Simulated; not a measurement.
TaS$_{2}$ (CdI2 type)

```cif
data_S2Ta
_chemical_formula_sum 'Ta1 S2'
_space_group_name_H-M_alt 'P-3m1'
_space_group_IT_number 164
_space_group_name_Hall '-P 3 2"'
_cell_length_a 3.36644
_cell_length_b 3.36644
_cell_length_c 5.95434
_cell_angle_alpha 90.000
_cell_angle_beta 90.000
_cell_angle_gamma 120.000
loop_
_atom_site_label
_atom_site_type_symbol
_atom_site_symmetry_multiplicity
_atom_site_Wyckoff_symbol
_atom_site_fract_x
_atom_site_fract_y
_atom_site_fract_z
_atom_site_occupancy
Ta1 Ta 1 a 0.00000 0.00000 0.00000 1
S1 S 2 d 0.33333 0.66667 0.25511 1
```

The volume is varied about the relaxed value V₀ at fixed cell shape. The atoms relax within the cell's symmetry.

Calculation: r2SCAN+rVV10 (plane waves to 500 eV, PAW, scalar-relativistic). k mesh 16×16×8 (Γ-centred), Fermi-Dirac smearing 0.05 eV. The energy includes the smearing's −TS. With the shape held, the modulus is that of even scaling; a crystal free to change shape is softer. Spin-orbit coupling is left out, though Ta is heavy. TaS2 is run without spin polarisation. TaS2 was relaxed with its symmetry unable to fall. ΔE is measured from the relaxed starting cell. The last digit holds for this mesh only.

| V (Å³/atom) | ΔE (meV/atom) |
|---|---|
| 18.311 | 14.2 |
| 18.603 | 7.8 |
| 18.895 | 3.4 |
| 19.188 | 0.8 |
| 19.480 | 0.0 |
| 19.772 | 0.8 |
| 20.064 | 3.0 |
| 20.356 | 6.7 |
| 20.649 | 11.5 |

What is the fitted pressure derivative B₀′?

4.2.

What bulk modulus at fixed cell shape B₀ follows from a third-order Birch-Murnaghan fit?

58.3 GPa.

(A scan under strain: stresses follow from slopes of the energy per volume, elastic moduli from its curvatures.)
